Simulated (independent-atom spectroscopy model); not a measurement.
# Neutron scattering length density of MgF₂

Material: MgF₂, density 3.15 g/cm³ (nominal value). Computed from tabulated neutron scattering lengths and cross sections; absorption goes as the wavelength, and magnetic scattering is left out.

Wavelength 1.798 Å.

* Scattering length density: 5.08 × 10⁻⁶ Å⁻²
* Critical q: 0.0160 Å⁻¹
* Absorption coefficient: 0.00250 cm⁻¹
* Incoherent coefficient: 0.00248 cm⁻¹
* N × coherent cross section (no crystal structure): 0.355 cm⁻¹
* 1/e length, absorption and incoherent: 2010 mm
* X-ray scattering length density at Cu Kα (rₑNΣf₁, Henke): 26.0 × 10⁻⁶ Å⁻²
